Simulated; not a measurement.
VN:
```xyz
2
Lattice="0.0000 2.2580 2.2580 2.2580 0.0000 2.2580 2.2580 2.2580 0.0000" Properties=species:S:1:pos:R:3 pbc="T T T"
N      1.1290     1.1290     1.1290
V      0.0000     0.0000     0.0000
```
The run is spin-polarised, in the one order tried: ferromagnetic.

Relaxed with HSE06. Signs of the starting moments, in the order of the atoms: + −.

Question: Give charges and volumes of the independent atoms from Bader basins, HSE06 in a plane-wave PAW code.

Answer: 

```tsv
atom	Bader charge (e)	Bader volume (Å³)
N1	-1.63	13.6
V2	+1.63	9.5
```

Space group F-43m (zinc blende). The cell is a constructed one: a structure type filled with these elements; the Crystallography Open Database copy checked does not list it. It is not the phase usual at ambient conditions (space group No. 225). The cell was relaxed with HSE06 under the symmetry of its start; its stability against distortions is not shown here. The final state is ferromagnetic, the only order run, not a proven ground state. The cell computed holds one magnetic atom, so no antiferromagnetic order was within reach. Other orbital occupations within this spin state were not tried.

Potentials: the later of the program's two PAW sets.
